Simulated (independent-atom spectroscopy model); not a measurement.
**Ca₃AsBr₃: electron backscattering and penetration**

Material: Ca₃AsBr₃, density 3.459 g/cm³ (from a DFT-relaxed cell). Monte Carlo simulation with 6000 electron tracks, free-atom Dirac elastic cross sections and the Joy-Luo stopping power; no straggling, secondaries or channelling.

Beam tilt 30° from the normal.

```csv
beam (keV),backscatter coefficient,mean exit energy / beam energy,depth holding 99 % of tracks (nm),median deposition depth (nm),radius holding 90 % of exits (nm)
7,0.35,0.70,460,140,270
10,0.35,0.70,830,240,480
15,0.35,0.70,1600,480,950
```

Run: 1.0 s of CPU time on 1 thread of Intel(R) Xeon(R) Processor @ 2.60GHz (shared host), peak memory 0.87 GiB.
